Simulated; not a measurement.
Input:

Input:
```yaml
crystal:
  lattice:
    - [0.0, 3.9254501696, 3.9254501696]
    - [3.9254501696, 0.0, 3.9254501696]
    - [3.9254501696, 3.9254501696, 0.0]
  atoms:
    - { symbol: Na, position: [0.25, 0.25, 0.25] }
    - { symbol: Na, position: [0.0, 0.0, 0.0] }
    - { symbol: Au, position: [0.625, 0.125, 0.625] }
    - { symbol: Au, position: [0.625, 0.625, 0.625] }
    - { symbol: Au, position: [0.125, 0.625, 0.625] }
    - { symbol: Au, position: [0.625, 0.625, 0.125] }
kpoints:
  mp_grid: { grid: [9, 9, 9] }
  band_path:
    path:
      - [[0.0, 0.0, 0.0], [0.5, 0.0, 0.5], [0.625, 0.25, 0.625]]  # Γ-X-U
      - [[0.375, 0.375, 0.75], [0.0, 0.0, 0.0], [0.5, 0.5, 0.5], [0.5, 0.25, 0.75], [0.5, 0.0, 0.5]]  # K-Γ-L-W-X
    npoints: 18
hamiltonian:
  xc: r2scan
  pseudopotentials: { kind: paw }
scf:
  n_extra_bands: 12
  convergence: { dr2_threshold: 0.0000000001 }
  occupations: { method: gaussian, width: 0.1 }
checkpoint: { write: metal.run }
output:
  forces: true
  stress: true
  eigenvalues: true
  cutoff_correction: 700 eV
  dos:
    e_range: [-15.0, 12.0]
    de: 0.05
    nscf_kmesh: { grid: [14, 14, 14] }
    projected: { site_lists: { cell: [Au, Na] } }
```

Output (shortened):

```
Pseudopotential: Na, paw, valence charge 9
Pseudopotential: Au, paw, valence charge 19
Functional definition: r2SCAN
Crystal: 6 atoms, lattice volume = 120.976 Å³
Basis set: ecut = 500 eV, 3119 PW (Γ), exchange–correlation on 180×180×180 points (64 copies of the dense FFT grid, shifted against one another)
Bands: 59, of which v1, the nominal top of the filled ones, is band 47 counted from 1 (46 counted from 0)
Symmetry: 48 space group operations
Space group: Fd-3m (ITA 227), of the structure as read, at distance tolerance 4.9e-5 Å
k-points: 35 of 729
SCF iter   1: F=—  HF=-55633.590543 eV  |F-HF|=—  |Δ(HF+E_count)|=         —  Δρ=1.18e-2  dr2=1.84e-1  dr2_τ=3.67e-2  ethr=1.77e-3  ⟨swp⟩=6.0  Hψ=7379  notcnv=0  defer=71
preconditioner: auto → LDOS
SCF iter   2: F=—  HF=-55633.613597 eV  |F-HF|=—  |Δ(HF+E_count)|=   2.31e-2  Δρ=1.14e-2  dr2=1.30e-1  dr2_τ=2.09e-2  ethr=1.95e-4  ⟨swp⟩=2.0  Hψ=4018  notcnv=0  defer=223
SCF iter   3: F=—  HF=-55633.575517 eV  |F-HF|=—  |Δ(HF+E_count)|=   3.81e-2  Δρ=1.05e-3  dr2=3.32e-3  dr2_τ=1.25e-4  ethr=1.38e-4  ⟨swp⟩=2.6  Hψ=3341  notcnv=0  defer=223
SCF iter   4: F=—  HF=-55633.575199 eV  |F-HF|=—  |Δ(HF+E_count)|=   3.17e-4  Δρ=4.19e-4  dr2=1.47e-4  dr2_τ=1.05e-5  ethr=3.53e-6  ⟨swp⟩=2.0  Hψ=2811  notcnv=0  defer=223
SCF iter   5: F=—  HF=-55633.575184 eV  |F-HF|=—  |Δ(HF+E_count)|=   1.57e-5  Δρ=1.04e-4  dr2=8.05e-6  dr2_τ=8.91e-7  ethr=1.57e-7  ⟨swp⟩=2.0  Hψ=2930  notcnv=0  defer=223
SCF iter   6: F=—  HF=-55633.575331 eV  |F-HF|=—  |Δ(HF+E_count)|=   1.47e-4  Δρ=1.50e-5  dr2=3.37e-7  dr2_τ=1.65e-8  ethr=8.57e-9  ⟨swp⟩=2.0  Hψ=2899  notcnv=0  defer=223
SCF iter   7: F=—  HF=-55633.575332 eV  |F-HF|=—  |Δ(HF+E_count)|=   2.87e-7  Δρ=2.73e-6  dr2=7.21e-9  dr2_τ=8.23e-10  ethr=3.58e-10  ⟨swp⟩=2.0  Hψ=2815  notcnv=0  defer=223
SCF iter   8: F=—  HF=-55633.575332 eV  |F-HF|=—  |Δ(HF+E_count)|=   1.06e-8  Δρ=4.37e-7  dr2=3.38e-10  dr2_τ=2.81e-11  ethr=7.67e-12  ⟨swp⟩=2.0  Hψ=2853  notcnv=0  defer=223
SCF iter   9: F=-55633.575332 eV  HF=-55633.575332 eV  |F-HF|=5.09e-11  |Δ(HF+E_count)|=  1.02e-10  Δρ=6.10e-8  dr2=3.31e-12  dr2_τ=4.75e-13  ethr=1.00e-12  ⟨swp⟩=10.8  Hψ=9629  notcnv=0
SCF 1 converged in 9 iterations: F = -55633.575332 eV  dr2 = 3.31e-12
NSCF: frozen V_eff on 110 k-points
NSCF: frozen V_eff on 104 k-points
SCF converged after 9 iterations
Free energy (F): -55633.575332 eV
Harris-Foulkes:  -55633.575332 eV  (|F-HF|=5.09e-11)
Internal energy: -55633.564540 eV  (E = F + TS)
E sigma→0 (E₀):  -55633.569936 eV
Entropy (-TS):   -0.010792 eV (-1.799 meV/atom)
Estimated correction to a cutoff of 700 eV: -0.006673 eV
Fermi energy:    12.642445 eV
--- Per-component energies (eV) ---
  E_band       = -1799.100234
  E_kinetic    = 2663.939693
  E_local      = -12144.065629  (includes V_loc(G=0)·N_el)
  E_nonlocal   = 529.379203
  E_hartree    = 5001.328435
  E_xc         = -947.422927
  E_vxc        = -1342.303407  (∫ρ·V_xc dr)
  E_paw        = -39457.695822  (= ΣΔE_a)
  E_vpaw       = -1604.307894  (= ΣTr[D̂ρ^β])
  E_aug_tail   = 0.002736  (compensation charges beyond the density's cutoff)
  E_vtau       = 95.598133  (kinetic-family band-sum trace: ∫τ·v_τ [+ j·A + Jᵃ·Aᵃ] dr)
  E_ewald      = -11278.272401
  E_core_change = -0.757829  (= ΣΔE_core)
  E_smearing   = -0.010792  (= −TS)
  E_closure    = 0.000000  (closes the sum)
  Σ components = -55633.575332   (vs F -55633.575332, Δ=0.00e0)
  [band-id]    e_kinetic+e_local+e_nonlocal+2·e_hartree+e_vxc+e_vpaw+e_augmentation_tail+e_vtau = -1799.100292   (vs E_band -1799.100234, Δ=-5.83e-5)
--- Forces (eV/Å), atoms counted from 1 ---
  atom   1  Na     0.00000000     0.00000000     0.00000000
  atom   2  Na     0.00000000     0.00000000     0.00000000
  atom   3  Au     0.00000000     0.00000000     0.00000000
  atom   4  Au     0.00000000     0.00000000     0.00000000
  atom   5  Au     0.00000000     0.00000000     0.00000000
  atom   6  Au     0.00000000     0.00000000     0.00000000
  max |Σ_I F_I| component: 5.55e-17 eV/Å
--- Stress (GPa, compression-positive) ---
        0.000269       0.000000       0.000000
        0.000000       0.000269       0.000000
        0.000000       0.000000       0.000269
  P = ⅓ Tr σ = 0.0003 GPa (0.003 kbar)
--- Band table (eV; the first three rows and the last of 35) ---
  k-point 0: bands = ["-95.0852", "-95.0690", "-95.0690", "-95.0690", "-46.1951", "-46.0051", "-46.0051", "-46.0051", "-45.9320", "-45.9320", "-45.8376", "-45.8376", "-45.8376", "-45.8259", "-45.8259", "-45.8259", "-42.0392", "-42.0351", "-12.4724", …
  k-point 1: bands = ["-95.0848", "-95.0693", "-95.0690", "-95.0690", "-46.1891", "-46.0045", "-46.0026", "-46.0026", "-45.9306", "-45.9306", "-45.8444", "-45.8391", "-45.8391", "-45.8284", "-45.8284", "-45.8259", "-42.0391", "-42.0352", "-12.4727", …
  k-point 2: bands = ["-95.0838", "-95.0703", "-95.0690", "-95.0690", "-46.1730", "-46.0023", "-45.9962", "-45.9962", "-45.9260", "-45.9260", "-45.8633", "-45.8468", "-45.8468", "-45.8319", "-45.8319", "-45.8259", "-42.0388", "-42.0355", "-12.4734", …
  k-point 34: bands = ["-95.0782", "-95.0760", "-95.0690", "-95.0690", "-46.0861", "-46.0537", "-45.9572", "-45.9563", "-45.9179", "-45.9102", "-45.8955", "-45.8864", "-45.8650", "-45.8505", "-45.8467", "-45.8439", "-42.0374", "-42.0369", "-12.4783", …
```

Cost: roughly 90 core-seconds on shared cores.

The workflow started from a Materials Project entry (that database holds measured and hypothetical structures alike); the Crystallography Open Database files this formula in space group No. 227, but the cells were not matched. Whether it is the stable phase at ambient conditions was not checked. The r²SCAN relaxation kept the symmetry of its start; whether a distortion lowers the energy is not shown. Spin–orbit coupling is left out wherever it is not named.

Potentials: the later of the program's two PAW sets.

The program is a plane-wave DFT code.
